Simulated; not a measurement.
## PaMnGe in the BaPtSb-type structure

Level of theory: DFT, LDA, scalar-relativistic, collinear spin; plane waves to 420 eV with PAW datasets, Γ-centred 8×8×10 mesh, 0.05 eV Gaussian smearing. The datasets are the program's generated set soft_2.

```cif
data_structure
_symmetry_space_group_name_H-M 'P 1'
_symmetry_Int_Tables_number 1
_cell_length_a 4.2081
_cell_length_b 4.2081
_cell_length_c 3.3365
_cell_angle_alpha 90.000
_cell_angle_beta 90.000
_cell_angle_gamma 120.000
_cell_volume 51.17
loop_
_atom_site_label
_atom_site_type_symbol
_atom_site_fract_x
_atom_site_fract_y
_atom_site_fract_z
_atom_site_occupancy
Pa1 Pa 0.00000 0.00000 0.00000 1
Mn1 Mn 0.66667 0.33333 0.50000 1
Ge1 Ge 0.33333 0.66667 0.50000 1
```

The start was a prototype's sites filled with these elements, not a measured cell.

Magnetic state: ferromagnetic, site spin moments Pa -0.10; Mn 0.88 μB.

Problem. Which orbitals carry the states at the Fermi level, and how many states are there?

Solution. Within 0.1 eV of it: Mn 3d 45 %, Pa 5f 30 %, Pa 6d 14 % (shares among the projected shells). The density of states at the Fermi level is about 5 states/eV per cell, averaged over 0.3 eV.

Density of states (tetrahedra, averaged over 0.3 eV; states/eV per cell of 3 atoms; energy in eV from the Fermi level; projections on Löwdin-orthogonalised atomic orbitals, summed over sites):

```
    E  total  Pa 5f down  Pa 5f up  Mn 3d up  Mn 3d down  Ge 4p  Pa 6d up  Pa 6d down
-4.90    0.0         0.0       0.0       0.0         0.0    0.0       0.0         0.0
-4.60    0.8         0.0       0.0       0.0         0.0    0.3       0.1         0.1
-4.30    2.0         0.0       0.0       0.1         0.1    0.7       0.3         0.3
-4.00    2.7         0.0       0.0       0.2         0.1    1.0       0.4         0.4
-3.70    1.3         0.0       0.0       0.1         0.1    0.5       0.2         0.2
-3.40    1.5         0.0       0.0       0.2         0.2    0.5       0.3         0.2
-3.10    1.7         0.0       0.0       0.2         0.2    0.6       0.2         0.3
-2.80    2.1         0.1       0.1       0.4         0.2    0.7       0.3         0.3
-2.50    2.6         0.1       0.1       0.5         0.3    0.7       0.3         0.3
-2.20    2.9         0.1       0.1       0.6         0.4    0.7       0.4         0.4
-1.90    2.1         0.1       0.1       0.4         0.4    0.4       0.1         0.4
-1.60    2.4         0.1       0.2       1.1         0.2    0.3       0.4         0.1
-1.30    4.2         0.2       0.3       1.8         0.7    0.3       0.4         0.4
-1.00    5.3         0.3       0.4       2.2         1.1    0.2       0.4         0.4
-0.70    4.7         0.5       0.3       1.3         1.4    0.3       0.3         0.4
-0.40    5.9         0.7       0.6       1.4         1.8    0.4       0.4         0.4
-0.10    5.5         1.0       0.5       0.9         1.6    0.4       0.3         0.5
 0.20    3.2         0.6       0.4       0.4         0.9    0.3       0.2         0.2
 0.50    2.8         0.7       0.5       0.3         0.6    0.2       0.2         0.2
 0.80    2.6         1.0       0.6       0.2         0.4    0.1       0.1         0.1
 1.10    4.7         1.7       1.7       0.3         0.4    0.2       0.2         0.2
 1.40    8.5         2.6       3.9       0.8         0.5    0.1       0.4         0.1
 1.70   13.9         5.2       5.5       0.8         1.4    0.2       0.3         0.4
 2.00   11.2         4.5       4.1       0.4         0.9    0.3       0.4         0.4
 2.30    6.4         2.1       1.8       0.2         0.5    0.4       0.5         0.6
 2.60    2.0         0.4       0.4       0.1         0.2    0.2       0.3         0.3
 2.90    1.6         0.3       0.3       0.1         0.2    0.2       0.3         0.2
```

Scalar-relativistic only: spin–orbit splittings of the heavy atoms' levels are missing. The run wasn't fully tested for a lower electronic state. Site moments are of spin, integrated over atomic spheres.

The run behind this (3 atoms in its input, 2 SCF iterations) took 32 s of wall time on 4 threads (processor not recorded). The program was a development build.
